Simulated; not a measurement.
B:
```
B
1.0
    2.91652     0.00000     0.00000
    0.00000     5.05522     0.00000
    0.00000     0.00000    26.00000
B
5
Cartesian
  0.00000   1.65778  13.00000
  0.00000   3.39744  13.00000
  1.45826   0.82042  13.00000
  1.45826   2.52761  13.00000
  1.45826   4.23481  13.00000
```
The layer is periodic in x and y and isolated along z.

Relaxed with r²SCAN+D4. Special points in fractions of this cell's reciprocal vectors: Γ (0.000, 0.000, 0.000); X (0.500, 0.000, 0.000); S (0.500, 0.500, 0.000); Y (0.000, 0.500, 0.000).

### Question
List the band energies nearest the Fermi level at these points for the unnamed program at the r²SCAN+D4 level (PAW).

### Answer
In eV from the Fermi level; about four levels below and three above (degenerate sets whole), none deeper than 8.9 eV; … stands for higher levels left out; points with the same levels are listed once.

```
k                    below           above
-  -----------------------  --------------
Γ        -8.38 -5.56 -5.36  0.01 0.05 0.30
X  -5.15 -5.06 -1.51 -0.32  4.40 4.54 4.62
S  -4.27 -2.44 -0.60 -0.05  0.77 3.59 4.89
Y  -4.80 -3.67 -2.22 -1.30          4.94 …
```

Space group Pmmm (β12 borophene-type). The layer was typed in or built on a layer type; whether it exists free-standing was not checked. It is flat by the symmetry kept. The cell was relaxed with r²SCAN+D4 under the symmetry of its start; whether a distortion lowers the energy is not shown.

Potentials: the later of the program's two PAW sets.
